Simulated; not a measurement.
Input, command and steps of a relaxation.

```yaml
crystal:
  lattice:
    - [3.4997080524, 2.020557386, 5.8896020934]
    - [-3.4997080524, 2.020557386, 5.8896020934]
    - [0.0, -4.0411147722, 5.8896020934]
  atoms:
    - { symbol: "Y", position: [0.1775, 0.3225, 0.75] }
    - { symbol: "Y", position: [0.75, 0.1775, 0.3225] }
    - { symbol: "Y", position: [0.3225, 0.75, 0.1775] }
    - { symbol: "Y", position: [0.8225, 0.6775, 0.25] }
    - { symbol: "Y", position: [0.25, 0.8225, 0.6775] }
    - { symbol: "Y", position: [0.6775, 0.25, 0.8225] }
    - { symbol: Pb, position: [0.5, 0.5, 0.5] }
    - { symbol: Pb, position: [0.0, 0.0, 0.0] }
basis:
  ecutwfc: 420
kpoints:
  mp_grid: { grid: [3, 3, 3] }
hamiltonian:
  xc: pbe
scf:
  occupations: { method: gaussian, width: 0.1 }
  lower_state_search: "off"
output:
  forces: true
  stress: true
  eigenvalues: true
relax:
  adjacent_minimum: "off"
  f_tol: 0.04
  max_steps: 70
  cell: { stress_tol: 0.4 }
```

```bash
dft run input.yaml --threads 1 --pin off --max-ram 2560MiB --backend cpu --events-out ev --progress --plain --runs-dir out
```

Computed with an electronic-structure code, DFT PBE, scalar-relativistic, plane waves, PAW.

Of 11 frames 10 are shown, positions in Å and forces in eV/Å; the SCF threshold varies from step to step. Steps run on the plane waves of an earlier cell, with a Pulay correction in the pressure. The basis is chosen afresh for the last frame, the zero of the energies, and at times for earlier ones too; energy and pressure step there, also at an unchanged geometry.

```xyz
8
Lattice="3.4997 2.0206 5.8896 -3.4997 2.0206 5.8896 0.0000 -4.0411 5.8896" Properties=species:S:1:pos:R:3:forces:R:3 pbc="T T T" step=1 free_energy_over_end_meV_per_atom=1735.49 pressure_GPa=32.96
Y    -0.5075   -2.0206    7.3620   -2.7268    0.0000    0.0000
Y     2.0036    0.5708    7.3620    1.3634   -2.3615    0.0000
Y    -1.4961    1.4498    7.3620    1.3634    2.3615    0.0000
Y     0.5075    2.0206   10.3068    2.7268    0.0000    0.0000
Y    -2.0036   -0.5708   10.3068   -1.3634    2.3615    0.0000
Y     1.4961   -1.4498   10.3068   -1.3634   -2.3615    0.0000
Pb    0.0000    0.0000    8.8344    0.0000    0.0000    0.0000
Pb    0.0000    0.0000    0.0000    0.0000    0.0000    0.0000
8
Lattice="3.6666 2.1169 6.1699 -3.6666 2.1169 6.1699 0.0000 -4.2338 6.1699" Properties=species:S:1:pos:R:3:forces:R:3 pbc="T T T" step=2 free_energy_over_end_meV_per_atom=874.87 pressure_GPa=14.87
Y    -0.6411   -2.1169    7.7124   -1.9309    0.0000    0.0000
Y     2.1538    0.5032    7.7124    0.9655   -1.6722    0.0000
Y    -1.5127    1.6137    7.7124    0.9655    1.6722    0.0000
Y     0.6411    2.1169   10.7973    1.9309    0.0000    0.0000
Y    -2.1538   -0.5032   10.7973   -0.9655    1.6722    0.0000
Y     1.5127   -1.6137   10.7973   -0.9655   -1.6722    0.0000
Pb    0.0000    0.0000    9.2548    0.0000    0.0000    0.0000
Pb    0.0000    0.0000    0.0000    0.0000    0.0000    0.0000
8
Lattice="3.7573 2.1693 6.3215 -3.7573 2.1693 6.3215 0.0000 -4.3386 6.3215" Properties=species:S:1:pos:R:3:forces:R:3 pbc="T T T" step=3 free_energy_over_end_meV_per_atom=441.91 pressure_GPa=5.81
Y    -0.8662   -2.1693    7.9019   -1.4138    0.0000    0.0000
Y     2.3117    0.3345    7.9019    0.7069   -1.2244    0.0000
Y    -1.4456    1.8348    7.9019    0.7069    1.2244    0.0000
Y     0.8662    2.1693   11.0627    1.4138    0.0000    0.0000
Y    -2.3117   -0.3345   11.0627   -0.7069    1.2244    0.0000
Y     1.4456   -1.8348   11.0627   -0.7069   -1.2244    0.0000
Pb    0.0000    0.0000    9.4823    0.0000    0.0000    0.0000
Pb    0.0000    0.0000    0.0000    0.0000    0.0000    0.0000
8
Lattice="3.7858 2.1857 6.4010 -3.7858 2.1857 6.4010 0.0000 -4.3714 6.4010" Properties=species:S:1:pos:R:3:forces:R:3 pbc="T T T" step=4 free_energy_over_end_meV_per_atom=225.21 pressure_GPa=1.16
Y    -1.0837   -2.1857    8.0012   -1.0149    0.0000    0.0000
Y     2.4347    0.1543    8.0012    0.5075   -0.8790    0.0000
Y    -1.3510    2.0314    8.0012    0.5075    0.8790    0.0000
Y     1.0837    2.1857   11.2017    1.0149    0.0000    0.0000
Y    -2.4347   -0.1543   11.2017   -0.5075    0.8790    0.0000
Y     1.3510   -2.0314   11.2017   -0.5075   -0.8790    0.0000
Pb    0.0000    0.0000    9.6015    0.0000    0.0000    0.0000
Pb    0.0000    0.0000    0.0000    0.0000    0.0000    0.0000
8
Lattice="3.7601 2.1709 6.4347 -3.7601 2.1709 6.4347 0.0000 -4.3418 6.4347" Properties=species:S:1:pos:R:3:forces:R:3 pbc="T T T" step=5 free_energy_over_end_meV_per_atom=88.93 pressure_GPa=-1.14
Y    -1.2859   -2.1709    8.0434   -0.6417    0.0000    0.0000
Y     2.5230   -0.0281    8.0434    0.3208   -0.5557    0.0000
Y    -1.2371    2.1990    8.0434    0.3208    0.5557    0.0000
Y     1.2859    2.1709   11.2608    0.6417    0.0000    0.0000
Y    -2.5230    0.0281   11.2608   -0.3208    0.5557    0.0000
Y     1.2371   -2.1990   11.2608   -0.3208   -0.5557    0.0000
Pb    0.0000    0.0000    9.6521    0.0000    0.0000    0.0000
Pb    0.0000    0.0000    0.0000    0.0000    0.0000    0.0000
8
Lattice="3.6293 2.0954 6.4409 -3.6293 2.0954 6.4409 0.0000 -4.1908 6.4409" Properties=species:S:1:pos:R:3:forces:R:3 pbc="T T T" step=7 free_energy_over_end_meV_per_atom=2.02 pressure_GPa=-0.43
Y    -1.4644   -2.0954    8.0511   -0.0059    0.0000    0.0000
Y     2.5468   -0.2205    8.0511    0.0029   -0.0051    0.0000
Y    -1.0825    2.3159    8.0511    0.0029    0.0051    0.0000
Y     1.4644    2.0954   11.2715    0.0059    0.0000    0.0000
Y    -2.5468    0.2205   11.2715   -0.0029    0.0051    0.0000
Y     1.0825   -2.3159   11.2715   -0.0029   -0.0051    0.0000
Pb    0.0000    0.0000    9.6613    0.0000    0.0000    0.0000
Pb    0.0000    0.0000    0.0000    0.0000    0.0000    0.0000
8
Lattice="3.5963 2.0763 6.4757 -3.5963 2.0763 6.4757 0.0000 -4.1526 6.4757" Properties=species:S:1:pos:R:3:forces:R:3 pbc="T T T" step=8 free_energy_over_end_meV_per_atom=0.85 pressure_GPa=0.14
Y    -1.4541   -2.0763    8.0946    0.0035    0.0000    0.0000
Y     2.5252   -0.2212    8.0946   -0.0018    0.0031    0.0000
Y    -1.0711    2.2975    8.0946   -0.0018   -0.0031    0.0000
Y     1.4541    2.0763   11.3324   -0.0035    0.0000    0.0000
Y    -2.5252    0.2212   11.3324    0.0018   -0.0031    0.0000
Y     1.0711   -2.2975   11.3324    0.0018    0.0031    0.0000
Pb    0.0000    0.0000    9.7135    0.0000    0.0000    0.0000
Pb    0.0000    0.0000    0.0000    0.0000    0.0000    0.0000
8
Lattice="3.5860 2.0704 6.5190 -3.5860 2.0704 6.5190 0.0000 -4.1408 6.5190" Properties=species:S:1:pos:R:3:forces:R:3 pbc="T T T" step=9 free_energy_over_end_meV_per_atom=0.52 pressure_GPa=0.15
Y    -1.4476   -2.0704    8.1487    0.0042    0.0000    0.0000
Y     2.5168   -0.2185    8.1487   -0.0021    0.0037    0.0000
Y    -1.0692    2.2889    8.1487   -0.0021   -0.0037    0.0000
Y     1.4476    2.0704   11.4082   -0.0042    0.0000    0.0000
Y    -2.5168    0.2185   11.4082    0.0021   -0.0037    0.0000
Y     1.0692   -2.2889   11.4082    0.0021    0.0037    0.0000
Pb    0.0000    0.0000    9.7784    0.0000    0.0000    0.0000
Pb    0.0000    0.0000    0.0000    0.0000    0.0000    0.0000
8
Lattice="3.5666 2.0592 6.6288 -3.5666 2.0592 6.6288 0.0000 -4.1184 6.6288" Properties=species:S:1:pos:R:3:forces:R:3 pbc="T T T" step=10 free_energy_over_end_meV_per_atom=0.35 pressure_GPa=0.01
Y    -1.4319   -2.0592    8.2860   -0.0059    0.0000    0.0000
Y     2.4992   -0.2104    8.2860    0.0030   -0.0051    0.0000
Y    -1.0674    2.2696    8.2860    0.0030    0.0051    0.0000
Y     1.4319    2.0592   11.6004    0.0059    0.0000    0.0000
Y    -2.4992    0.2104   11.6004   -0.0030    0.0051    0.0000
Y     1.0674   -2.2696   11.6004   -0.0030   -0.0051    0.0000
Pb    0.0000    0.0000    9.9432    0.0000    0.0000    0.0000
Pb    0.0000    0.0000    0.0000    0.0000    0.0000    0.0000
8
Lattice="3.5666 2.0592 6.6288 -3.5666 2.0592 6.6288 0.0000 -4.1184 6.6288" Properties=species:S:1:pos:R:3:forces:R:3 pbc="T T T" step=11 free_energy_over_end_meV_per_atom=0.00 pressure_GPa=0.02
Y    -1.4319   -2.0592    8.2860   -0.0059    0.0000    0.0000
Y     2.4992   -0.2104    8.2860    0.0029   -0.0051    0.0000
Y    -1.0674    2.2696    8.2860    0.0029    0.0051    0.0000
Y     1.4319    2.0592   11.6004    0.0059    0.0000    0.0000
Y    -2.4992    0.2104   11.6004   -0.0029    0.0051    0.0000
Y     1.0674   -2.2696   11.6004   -0.0029   -0.0051    0.0000
Pb    0.0000    0.0000    9.9432    0.0000    0.0000    0.0000
Pb    0.0000    0.0000    0.0000    0.0000    0.0000    0.0000
```

The start puts this composition into another compound's structure type, which needn't suit it. At the end the space group is R-3c (tolerance 0.05 Å).

It took 72 s on 1 thread of Arm Neoverse V1, on a shared host, peak memory 0.55 GiB.

The k mesh is coarse. Spin–orbit coupling is left out, which can shift energies with elements as heavy as these.